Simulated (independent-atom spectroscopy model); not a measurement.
# X-ray reflectivity of InSb / AlAs / Si

Model calculation of the specular X-ray reflectivity by Parratt recursion with Névot-Croce roughness and Henke factors; no beam divergence or background; θ is the grazing angle of incidence, not 2θ. Photon energy 6930.3 eV; layers from the top.

```
layer  density (g/cm³)  thickness (nm)  roughness of its top (nm)
 InSb              5.6            22.4                       0.47
 AlAs             3.52            18.7                       0.53
   Si             2.33       substrate                       0.23
```

```
θ (°)  log₁₀ R
 0.08    -0.03
 0.11    -0.04
 0.14    -0.05
 0.17    -0.06
  0.2    -0.08
 0.23    -0.10
 0.26    -0.12
 0.29    -0.15
 0.32    -0.21
 0.35    -0.32
 0.38    -0.51
 0.41    -0.93
 0.44    -1.24
 0.47    -1.24
  0.5    -1.36
 0.53    -1.49
 0.56    -1.75
 0.59    -2.19
 0.62    -2.09
 0.65    -1.91
 0.68    -2.00
 0.71    -2.22
 0.74    -2.38
 0.77    -2.56
  0.8    -2.83
 0.83    -2.69
 0.86    -2.47
 0.89    -2.50
 0.92    -2.76
 0.95    -3.06
 0.98    -3.11
 1.01    -3.18
 1.04    -3.23
 1.07    -3.05
  1.1    -2.94
 1.13    -3.06
 1.16    -3.44
 1.19    -3.73
 1.22    -3.55
 1.25    -3.52
 1.28    -3.56
 1.31    -3.46
 1.34    -3.40
 1.37    -3.58
  1.4    -4.05
 1.43    -4.19
 1.46    -3.85
 1.49    -3.79
 1.52    -3.89
 1.55    -3.90
 1.58    -3.87
 1.61    -4.05
 1.64    -4.56
 1.67    -4.52
  1.7    -4.12
 1.73    -4.06
 1.76    -4.23
 1.79    -4.37
 1.82    -4.34
 1.85    -4.47
```

The reflectivity stays below one half from 0.35° on. Away from its ends the grid shows 9 minima deeper than 0.02 in log₁₀ R, and log₁₀ R is -4.5 at 1.85°.
